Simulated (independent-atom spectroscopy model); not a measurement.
## X-ray reflectivity of VO₂ / TaN / Ag / Al₂O₃

Calculated: specular X-ray reflectivity by Parratt recursion with Névot-Croce roughness and Henke factors; no beam divergence or background; θ is the grazing angle of incidence, not 2θ. Photon energy 10000 eV; layers from the top.

```
layer  density (g/cm³)  thickness (nm)  roughness of its top (nm)
  VO₂             4.36            15.7                       0.62
  TaN            12.23            36.7                       0.51
   Ag             10.2            29.6                        0.3
Al₂O₃             3.95       substrate                       0.52
```

```
θ (°)  log₁₀ R
 0.06    -0.01
 0.07    -0.01
 0.08    -0.01
 0.09    -0.01
  0.1    -0.02
 0.11    -0.02
 0.12    -0.02
 0.13    -0.02
 0.14    -0.03
 0.15    -0.03
 0.16    -0.03
 0.17    -0.04
 0.18    -0.04
 0.19    -0.04
  0.2    -0.05
 0.21    -0.06
 0.22    -0.07
 0.23    -0.09
 0.24    -0.11
 0.25    -0.15
 0.26    -0.21
 0.27    -0.33
 0.28    -0.53
 0.29    -0.71
  0.3    -0.64
 0.31    -0.51
 0.32    -0.44
 0.33    -0.43
 0.34    -0.48
 0.35    -0.58
 0.36    -0.72
 0.37    -0.89
 0.38    -1.09
 0.39    -1.33
  0.4    -1.67
 0.41    -1.96
 0.42    -2.17
 0.43    -2.33
 0.44    -2.25
 0.45    -1.97
 0.46    -1.86
 0.47    -1.91
 0.48    -1.81
 0.49    -1.67
  0.5    -1.71
 0.51    -1.82
 0.52    -1.78
 0.53    -1.81
 0.54    -2.00
 0.55    -2.13
 0.56    -2.07
 0.57    -2.16
 0.58    -2.55
 0.59    -3.00
  0.6    -2.97
 0.61    -3.13
 0.62    -3.48
 0.63    -3.68
 0.64    -3.90
 0.65    -3.08
```

The reflectivity stays below one half from 0.27° on. Away from its ends the grid shows 7 minima deeper than 0.02 in log₁₀ R, and log₁₀ R is -3.1 at 0.65°.
